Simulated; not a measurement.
CdSiN2:
```
CdSiN2
1.0
    1.44697     0.83541     5.46550
   -1.44697     0.83541     5.46550
    0.00000    -1.67082     5.46550
Cd Si N
1 1 2
Direct
  0.00000   0.00000   0.00000
  0.50000   0.50000   0.50000
  0.77374   0.77374   0.77374
  0.22626   0.22626   0.22626
```

Tensor components refer to the Cartesian frame of this cell.

Problem. Give the high-frequency dielectric tensor and the Born effective charge tensors of the independent atoms from DFPT, DFT-PBEsol with PAW potentials.

Solution. 
ε∞:
```
7.71  0.00  0.00
0.00  7.71  0.00
0.00  0.00  11.5
```
Z* of atom 1 (Cd), rows: field, columns: displacement, in e:
```
2.30  0.00  0.00
0.00  2.30  0.00
0.00  0.00  3.03
```
Z* of atom 2 (Si), rows: field, columns: displacement, in e:
```
4.26  0.00  0.00
0.00  4.26  0.00
0.00  0.00  3.35
```
Z* of atom 3 (N), rows: field, columns: displacement, in e:
```
-3.28   0.00   0.00
 0.00  -3.28   0.00
 0.00   0.00  -3.19
```

Space group R-3m. The start of the workflow was typed in or built on a structure type; neither database checked (COD, Materials Project) lists it. Its standing as an ambient phase is unchecked. The PBEsol relaxation kept the symmetry of its start; whether a distortion lowers the energy is not shown. Scalar-relativistic: spin–orbit coupling is off unless named, which matters more the heavier the elements.

Potentials: the earlier of the program's two PAW sets. The files were generated under PBE; for other functionals the program regenerates the frozen cores, and for LDA and PBEsol the local potential too.
